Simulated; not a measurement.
Bi started on a Si site in diamond Si, 64 atoms, charge 0

Computed with an electronic-structure code, DFT, PBEsol, PAW, plane waves.

Command (of this form; memory limits and the device number are left out):

```sh
dft run in.yaml --threads 2 --pin off --runs-dir r --events-out ev --progress --plain --backend cuda
```

The input less its lattice and atoms (starting moments on atoms near the defect: 1 μB in all):

```yaml
crystal:
  symmetry: { detect: false }
kpoints:
  mp_grid: { grid: [1, 1, 1], shift: [0.25, 0.25, 0.25] }
hamiltonian:
  xc: pbesol
magnetization:
  spin_polarized: true
scf:
  occupations: { method: fermi_dirac, width: 0.01 }
relax:
  f_tol: 0.03
  max_steps: 80
  escape_saddle: false
  adjacent_minimum: "off"
output:
  forces: true
  eigenvalues: true
  populations: true
```

Start:

```xyz
64
Lattice="10.8656 0.0000 0.0000 0.0000 10.8656 0.0000 0.0000 0.0000 10.8656" Properties=species:S:1:pos:R:3 pbc="T T T"
Si    0.0047   10.8419   10.8438
Si   10.8631    0.0029    5.4317
Si    0.0214    5.4336   10.8414
Si    0.0153    5.4024    5.4267
Si    5.4215    0.0122   10.8315
Si    5.4026   10.8501    5.4000
Si    5.4159    5.4229    0.0100
Si    1.3729    1.3579    1.3741
Si    1.3552    1.3653    6.7841
Si    1.3673    6.7817    1.3549
Si    1.3555    6.7783    6.7796
Si    6.7878    1.3641    1.3367
Si    6.8016    1.3349    6.8338
Si    6.7747    6.7718    1.3439
Si    6.7727    6.8165    6.7695
Si    2.7020    2.7551    0.0288
Si    2.7058    2.7242    5.4343
Si    2.7255    8.1503    0.0415
Si    2.7189    8.1623    5.4419
Si    8.1293    2.7445    0.0016
Si    8.1308    2.7203    5.4232
Si    8.1621    8.1864    0.0232
Si    8.1473    8.1780    5.4385
Si    4.0629    4.0354    1.3629
Si    4.0921    4.0577    6.7886
Si    4.0616    9.4972    1.3890
Si    4.0857    9.5101    6.7641
Si    9.4809    4.0885    1.3444
Si    9.4994    4.0489    6.7941
Si    9.4985    9.5181    1.3432
Si    9.4905    9.5096    6.7943
Si    2.6874   10.8515    2.7007
Si    2.6987   10.8536    8.1455
Si    2.7185    5.4371    2.7258
Si    2.7011    5.4644    8.1223
Si    8.1585    0.0260    2.7225
Si    8.1226    0.0239    8.1609
Si    8.1687    5.4440    2.7388
Si    8.1738    5.4639    8.1379
Si    4.0969    1.3585    4.0662
Si    4.0583    1.3458    9.5107
Si    4.0841    6.8157    4.0703
Si    4.0953    6.7703    9.4811
Si    9.4926    1.3572    4.0907
Si    9.5083    1.3805    9.5202
Si    9.5367    6.7718    4.0822
Si    9.4882    6.7462    9.5210
Si    0.0128    2.6992    2.7180
Si    0.0119    2.7388    8.1410
Si   10.8492    8.1906    2.7322
Si    0.0177    8.1441    8.1457
Si    5.4499    2.7345    2.7046
Si    5.4462    2.7464    8.1276
Si    5.4198    8.1315    2.7154
Si    5.4173    8.1773    8.1370
Si    1.3333    4.0575    4.0694
Si    1.3477    4.0578    9.5055
Si    1.3765    9.4959    4.0702
Si    1.3761    9.5157    9.4788
Si    6.8134    4.0657    4.0741
Si    6.8048    4.0915    9.5351
Si    6.7671    9.5033    4.0752
Si    6.8061    9.5049    9.5151
Bi    5.4066    5.4432    5.4288
```

Steps:

```
 step  energy less the first (eV)  largest force component (eV/Å)
start                       0.000                           2.663
    1                      -2.132                           0.679
    2                      -2.357                           0.152
    3                      -2.366                           0.054
    4                      -2.367                           0.006
```

A structure on the way, about -2.13 eV from the start:

```xyz
64
Lattice="10.8656 0.0000 0.0000 0.0000 10.8656 0.0000 0.0000 0.0000 10.8656" Properties=species:S:1:pos:R:3 pbc="T T T"
Si    0.0020   10.8529   10.8458
Si   10.8590   10.8631    5.4312
Si    0.0074    5.4294   10.8530
Si    0.0048    5.4095    5.4278
Si    5.4171    0.0021   10.8464
Si    5.4171   10.8567    5.4117
Si    5.4210    5.4232    0.0004
Si    1.3610    1.3555    1.3640
Si    1.3510    1.3586    6.7959
Si    1.3557    6.8014    1.3532
Si    1.3496    6.7885    6.7840
Si    6.7966    1.3586    1.3368
Si    6.7914    1.3406    6.8142
Si    6.7830    6.7848    1.3478
Si    6.8904    6.9214    6.8869
Si    2.7045    2.7301    0.0135
Si    2.6887    2.6938    5.4137
Si    2.7229    8.1520    0.0132
Si    2.6918    8.1810    5.4484
Si    8.1412    2.7323   10.8627
Si    8.1587    2.6885    5.4444
Si    8.1560    8.1677    0.0161
Si    8.1736    8.1932    5.4162
Si    4.0657    4.0560    1.3580
Si    3.9737    3.9532    6.9018
Si    4.0636    9.5086    1.3671
Si    4.0763    9.5191    6.7805
Si    9.5038    4.0734    1.3498
Si    9.5078    4.0611    6.7954
Si    9.5070    9.5183    1.3532
Si    9.5055    9.5159    6.8092
Si    2.7009   10.8584    2.7055
Si    2.7039   10.8588    8.1460
Si    2.6895    5.4193    2.6988
Si    2.6890    5.4578    8.1568
Si    8.1512    0.0141    2.7124
Si    8.1407    0.0150    8.1617
Si    8.1854    5.4547    2.7057
Si    8.1795    5.4378    8.1633
Si    4.0836    1.3562    4.0661
Si    4.0564    1.3565    9.5105
Si    3.9670    6.9204    3.9628
Si    4.0820    6.7886    9.5021
Si    9.5059    1.3550    4.0773
Si    9.5115    1.3759    9.5176
Si    9.5312    6.7918    4.0837
Si    9.5071    6.7851    9.5201
Si   10.8637    2.7026    2.7101
Si    0.0019    2.7241    8.1462
Si   10.8550    8.1715    2.7198
Si    0.0051    8.1464    8.1510
Si    5.4294    2.7011    2.6844
Si    5.4499    2.7077    8.1699
Si    5.4386    8.1682    2.6867
Si    5.4096    8.1915    8.1666
Si    1.3402    4.0594    4.0677
Si    1.3523    4.0631    9.5065
Si    1.3616    9.5088    4.0684
Si    1.3714    9.5048    9.4946
Si    6.9132    3.9651    3.9700
Si    6.8026    4.0872    9.5242
Si    6.7849    9.5122    4.0673
Si    6.8084    9.5134    9.5193
Bi    5.4167    5.4336    5.4261
```

End:

```
Si Bi
1.0
    10.86558    0.00000    0.00000
     0.00000   10.86558    0.00000
     0.00000    0.00000   10.86558
Si Bi
63 1
Direct
  0.99957 0.99979 0.99950
  0.99937 0.99958 0.49941
  0.99938 0.49966 0.99932
  0.99994 0.50004 0.49978
  0.49941 0.99958 0.99929
  0.49985 0.00013 0.49977
  0.49985 0.50006 0.99985
  0.12502 0.12536 0.12515
  0.12356 0.12403 0.62517
  0.12356 0.62562 0.12358
  0.12488 0.62554 0.62531
  0.62516 0.12399 0.12353
  0.62516 0.12524 0.62529
  0.62518 0.62553 0.12501
  0.64019 0.64066 0.64020
  0.24945 0.24978 0.99933
  0.24631 0.24663 0.49755
  0.24975 0.75012 0.99952
  0.24651 0.75385 0.50073
  0.74977 0.25009 0.99949
  0.75353 0.24680 0.50072
  0.75000 0.75034 0.99989
  0.75362 0.75396 0.49836
  0.37471 0.37513 0.12409
  0.36028 0.36066 0.63924
  0.37463 0.87648 0.12370
  0.37508 0.87595 0.62512
  0.87613 0.37497 0.12369
  0.87552 0.37548 0.62510
  0.87485 0.87525 0.12537
  0.87641 0.87679 0.62612
  0.24952 0.99962 0.24957
  0.24967 0.99991 0.74970
  0.24623 0.49797 0.24623
  0.24657 0.50101 0.75362
  0.74971 0.99991 0.24967
  0.75006 0.00017 0.75011
  0.75363 0.50103 0.24659
  0.75355 0.49878 0.75353
  0.37483 0.12447 0.37480
  0.37457 0.12396 0.87619
  0.36026 0.63950 0.36039
  0.37518 0.62547 0.87562
  0.87609 0.12391 0.37473
  0.87494 0.12572 0.87492
  0.87565 0.62547 0.37519
  0.87637 0.62633 0.87653
  0.99915 0.24976 0.24955
  0.99947 0.25011 0.74974
  0.99949 0.75014 0.24973
  0.99969 0.75033 0.75011
  0.49753 0.24665 0.24623
  0.50054 0.24684 0.75361
  0.50056 0.75385 0.24659
  0.49834 0.75397 0.75357
  0.12413 0.37503 0.37466
  0.12370 0.37492 0.87610
  0.12372 0.87641 0.37465
  0.12539 0.87517 0.87481
  0.63939 0.36047 0.36017
  0.62516 0.37542 0.87548
  0.62517 0.87587 0.37503
  0.62612 0.87670 0.87642
  0.50015 0.50023 0.49995
```

The calculation finished and met its thresholds.

Time: 25 s of wall time on one NVIDIA H100 with 2 processor threads, on a host shared with other runs; peak host memory 1.4 GiB.

Task: How much energy did the relaxation gain, and which atom moved most?

Result: 2.37 eV in 4 steps, from a start with small random displacements; atom 15 (Si) moved 0.30 Å, the median atom 0.03 Å (drift of the whole cell removed).

The moment started at 1 μB and ended at 1.0 μB; no other spin state is shown. The one k point has no symmetry partners, which can distort the end along one axis.
